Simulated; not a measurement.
# LaSi$_{2}$Os$_{2}$ in the program, settings compared

input.yaml:

```yaml
crystal:
  lattice:
    - [0.042278, 4.219492, 0.034198]
    - [4.346598, 0.042278, 0.015734]
    - [2.175772, 2.090316, -5.016294]
  atoms:
    - { symbol: Si, position: [0.334579, 0.394437, 0.272275] }
    - { symbol: Si, position: [0.611138, 0.580434, 0.747658] }
    - { symbol: Os, position: [0.729567, 0.254187, 0.50384] }
    - { symbol: Os, position: [0.255576, 0.831631, 0.479989] }
    - { symbol: La, position: [0.949504, 0.094921, 0.992735] }
kpoints:
  mp_grid: { grid: [5, 5, 4], shift: [0.5, 0.0, 0.0] }
magnetization:
  spin_polarized: true
scf:
  occupations: { method: fermi_dirac, width: 0.0346 }
hamiltonian:
  pseudopotentials: { kind: paw }
  xc: r2scan
basis:
  ecutwfc: 500
output:
  forces: true
  stress: true
  eigenvalues: true
```

The command:

```bash
dft run input.yaml --threads 1 --pin off --max-ram 2560MiB --backend cpu --events-out ev --progress --plain --runs-dir out
```

Origin of the cell: a cell with some sites substituted, so it need not be a known compound.

Output of this run (shortened):

```
SCF iter   1: F=—  HF=-30341.623281 eV  Δρ=3.88e-2  dr2=1.20e1  dr2_τ=1.25e-1  dr2_m=0.00e0  M=0.000 μB ∫|m|=0.000 μB
SCF iter   2: F=—  HF=-30340.379998 eV  Δρ=1.81e-2  dr2=1.64e0  dr2_τ=6.48e-2  dr2_m=0.00e0  M=0.000 μB ∫|m|=0.000 μB  defer=115
SCF iter   3: F=—  HF=-30336.858842 eV  Δρ=4.29e-2  dr2=1.69e0  dr2_τ=2.18e-1  dr2_m=1.13e0  M=4.362 μB ∫|m|=4.362 μB  defer=109
SCF iter   4: F=—  HF=-30339.727593 eV  Δρ=2.56e-2  dr2=4.95e-1  dr2_τ=7.92e-2  dr2_m=4.11e-1  M=1.486 μB ∫|m|=1.592 μB  defer=88
SCF iter   5: F=—  HF=-30339.864744 eV  Δρ=1.78e-2  dr2=1.97e-1  dr2_τ=4.49e-3  dr2_m=2.25e-1  M=1.198 μB ∫|m|=1.313 μB  defer=314
[… 5 lines left out …]
SCF iter  11: F=—  HF=-30340.306713 eV  Δρ=4.95e-5  dr2=1.51e-5  dr2_τ=6.73e-7  dr2_m=0.00e0  M=0.000 μB ∫|m|=0.000 μB  defer=139
SCF iter  12: F=—  HF=-30340.306715 eV  Δρ=4.27e-5  dr2=1.54e-5  dr2_τ=6.22e-7  dr2_m=0.00e0  M=0.000 μB ∫|m|=0.000 μB  defer=139
SCF iter  13: F=—  HF=-30340.306714 eV  Δρ=1.78e-5  dr2=2.88e-6  dr2_τ=1.37e-7  dr2_m=0.00e0  M=0.000 μB ∫|m|=0.000 μB  defer=139
SCF iter  14: F=—  HF=-30340.306713 eV  Δρ=4.71e-6  dr2=1.25e-7  dr2_τ=2.16e-9  dr2_m=0.00e0  M=0.000 μB ∫|m|=0.000 μB  defer=139
SCF iter  15: F=-30340.306713 eV  HF=-30340.306713 eV  Δρ=1.29e-6  dr2=8.86e-9  dr2_τ=1.31e-10  dr2_m=0.00e0  M=0.000 μB ∫|m|=0.000 μB
SCF 1 converged in 15 iterations: F = -30340.306713 eV  dr2 = 8.86e-9
SCF converged after 15 iterations
Magnetization: 0.0000 μB (25.5000 up, 25.5000 down)
Absolute magnetization: 0.0000 μB (∫|ρ↑−ρ↓|)
Spin contamination: 0.0000 ħ² per cell (⟨S²⟩ above its minimum at these occupations)
Per-site moments (μB) at R_I (Å): [(0.0, 0.932159), (0.0, 0.947061), (0.0, 0.947061), (0.0, 0.932159), (0.0, 1.139314)]
Free energy (F): -30340.306713 eV
Harris-Foulkes:  -30340.306713 eV  (|F-HF|=4.91e-10)
Internal energy: -30340.295327 eV  (E = F + TS)
E sigma→0 (E₀):  -30340.301020 eV
Entropy (-TS):   -0.011386 eV (-2.277 meV/atom)
Fermi energy:    14.894576 eV
--- Per-component energies (eV) ---
  E_band       = -410.348942
  E_kinetic    = 1409.111715
  E_local      = -3577.094201  (includes V_loc(G=0)·N_el)
  E_nonlocal   = 140.751065
  E_hartree    = 1481.544610
  E_xc         = -743.996745
  E_vxc        = -893.036769  (∫ρ·V_xc dr)
  E_paw        = -24555.683821  (= ΣΔE_a)
  E_vpaw       = -502.728214  (= ΣTr[D̂ρ^β])
  E_aug_tail   = -0.000288  (compensation charges beyond the density's cutoff)
  E_vtau       = 49.560168  (kinetic-family band-sum trace: ∫τ·v_τ [+ j·A + Jᵃ·Aᵃ] dr)
  E_ewald      = -4494.073283
  E_core_change = -0.854379  (= ΣΔE_core)
  E_smearing   = -0.011386  (= −TS)
[… 3 lines left out …]
  atom   1  Si     2.129614     0.187127     0.169926
  atom   2  Si     3.705855    -0.676398     1.886751
  atom   3  Os    -0.568536    -0.114124     0.265343
  atom   4  Os    -2.890831    -0.703972    -1.671496
  atom   5  La    -2.376086     1.307362    -0.650535
  max |Σ_I F_I| component: 1.43e-5 eV/Å
--- Stress (GPa, compression-positive) ---
       -3.093335      -3.529200       1.290311
       -3.529201      -1.370222      -2.375869
        1.290311      -2.375869       0.735560
  P = ⅓ Tr σ = -1.2427 GPa (-12.427 kbar)
```

The same input was run again with these changes:

1. `scf.eigensolver.kind` default → davidson
2. `magnetization` { spin_polarized: true } → default (starts: off); typed moments: none
3. `kpoints.mp_grid.shift` [0.5, 0.0, 0.0] → [0.5, 0.5, 0.5]; `scf.mixing.algorithm` default → anderson; `scf.mixing.beta` default → 0.9; `scf.mixing.ndim` default → 4
4. `hamiltonian.xc` r2scan → revpbe

| run | end | SCF iterations | P (GPa) | max force component (eV/Å) | moment (μB) | ΔE(σ→0) (meV/atom) |
| --- | --- | --- | --- | --- | --- | --- |
| base | converged | 15 | -1.24 | 3.706 | 0.00 | 0 |
| 1 | converged | 15 | -1.24 | 3.706 | 0.00 | 0.00 |
| 2 | converged | 9 | -1.24 | 3.706 | – | 0.00 |
| 3 | converged | 14 | -1.27 | 3.656 | 0.00 | 0.63 |
| 4 | converged | 14 | 2.54 | 3.659 | 0.00 | – |

Energies are compared only where functional, datasets, charge and starting cell are the same.

Caveats of the base run: no moments, though an odd count or open d shells may carry them; no spin-orbit coupling, though heavy elements are present; spin is on but no moment was typed; the k mesh is coarse if the cell is a metal.

Run 4: forces of this functional can be a tenth off on datasets made under PBE.

Time of the base run: 40 s on 1 thread of Intel(R) Xeon(R) 6975P-C (Granite Rapids), on a shared host, peak memory 0.76 GiB, from the program's own first density.
